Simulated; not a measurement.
SrMoO4 in space group I4_1/a (No. 88; Sr on 4a, Mo on 4b, O on 16f) under volume change, the unnamed program at the PBE level (PAW), shape and atoms relaxed at each volume.

| V (Å³/atom) | E − E(relaxed) (meV/atom) | P (GPa) | gap on the k-mesh (eV) |
|---|---|---|---|
| 13.799 | ? | ? | ? |
| 14.254 | 12.1 | 4.52 | 3.70 |
| 14.709 | 2.8 | 2.07 | 3.71 |
| 15.164 | 0.0 | 0.00 | 3.72 |
| 15.619 | 2.5 | -1.70 | 3.73 |
| 16.073 | 9.5 | -3.16 | 3.74 |
| 16.528 | ? | ? | ? |

Some entries are withheld; supply them.


- 13.799, E − E(relaxed) (meV/atom): 29.0
- 13.799, P (GPa): 7.49
- 13.799, gap on the k-mesh (eV): 3.69
- 16.528, E − E(relaxed) (meV/atom): 20.2
- 16.528, P (GPa): -4.35
- 16.528, gap on the k-mesh (eV): 3.75

What does a third-order Birch–Murnaghan fit give for V₀, B₀ and B′?

V₀ = 15.17 Å³/atom, B₀ = 62.6 GPa, B′ = 5.0.

How does the gap respond to pressure near equilibrium?

dE_g/d ln V ≈ 0.3 eV, so dE_g/dP = −(dE_g/d ln V)/B₀ ≈ -5.5 meV/GPa (for the gap sampled on this mesh).

The workflow started from an entry of the Crystallography Open Database (COD, 298 K). Whether it is the stable phase at ambient conditions was not checked. The cell was relaxed with PBE under the symmetry of its start; whether a distortion lowers the energy is not shown. No spin polarisation was allowed. No Hubbard U is applied. Spin–orbit coupling is left out wherever it is not named.

Potentials: the later of the program's two PAW sets.
